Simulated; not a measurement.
## Relaxing Ba$_{3}$FeO

The calculation used DFT PBEsol, scalar-relativistic, plane waves, PAW. Run with 420 eV cutoff, 8×8×8 k-mesh, Gaussian smearing of 0.10 eV, collinear spin.

What was changed in Ba3PbO: Pb → Fe on all its sites, cell and atoms relaxed.

Spin-orbit coupling is left out, which matters for the bands and energies of heavy elements.

Command:

```bash
dft run input.yaml --threads 1 --pin off --max-ram 2560MiB --backend cpu --events-out ev --progress --plain --runs-dir out
```

Input:

```yaml
crystal:
  lattice:
    - [5.3532221691, 0.0, 0.0]
    - [0.0, 5.3532221691, 0.0]
    - [0.0, 0.0, 5.3532221691]
  atoms:
    - { symbol: Ba, position: [0.0, 0.5, 0.5] }
    - { symbol: Ba, position: [0.5, 0.0, 0.5] }
    - { symbol: Ba, position: [0.5, 0.5, 0.0] }
    - { symbol: Fe, position: [0.0, 0.0, 0.0], spin: 3.27 }
    - { symbol: O, position: [0.5, 0.5, 0.5] }
basis:
  ecutwfc: 420
kpoints:
  mp_grid: { grid: [8, 8, 8] }
hamiltonian:
  xc: pbesol
scf:
  occupations: { method: gaussian, width: 0.1 }
output:
  forces: true
  stress: true
  eigenvalues: true
  populations: true
magnetization:
  spin_polarized: true
relax:
  adjacent_minimum: "off"
  f_tol: 0.01
  max_steps: 60
  cell: { stress_tol: 0.1 }
```

F is the free energy. Steps run on the plane waves of an earlier cell, but the last one, and at times one on the way, on a freshly chosen basis, so a repeated geometry can differ a little in energy.

Steps:

```csv
step,F − F(1) (eV),largest force component (eV/Å),V (Å³/atom),P (GPa)
1,0.0000,0.000,30.681,-0.89
2,-0.0136,0.000,29.703,0.21
3,-0.0137,0.000,29.884,-0.01
4,-0.0118,0.000,29.884,-0.03
```

Relaxed structure:

```
CELL_PARAMETERS angstrom
5.30641 0.00000 0.00000
0.00000 5.30641 0.00000
0.00000 0.00000 5.30641
ATOMIC_POSITIONS crystal
Ba 0.00000 0.50000 0.50000
Ba 0.50000 0.00000 0.50000
Ba 0.50000 0.50000 0.00000
Fe 0.00000 0.00000 0.00000
O 0.50000 0.50000 0.50000
```

The structure is cubic, space group Pm-3m (No. 221). Conventional cell: a = 5.306 Å, b = 5.306 Å, c = 5.306 Å, α = 90.00°, β = 90.00°, γ = 90.00°. Around Ba (site symmetry 4/mmm) lie 2 O at 2.65 Å. Fe (site symmetry m-3m) has 12 Ba at 3.75 Å as nearest neighbours. O (site symmetry m-3m) has 6 Ba at 2.65 Å as nearest neighbours.

The run converged. Time: 2.4 min on 1 thread of Arm Neoverse V1, on a shared host, peak memory 0.6 GiB.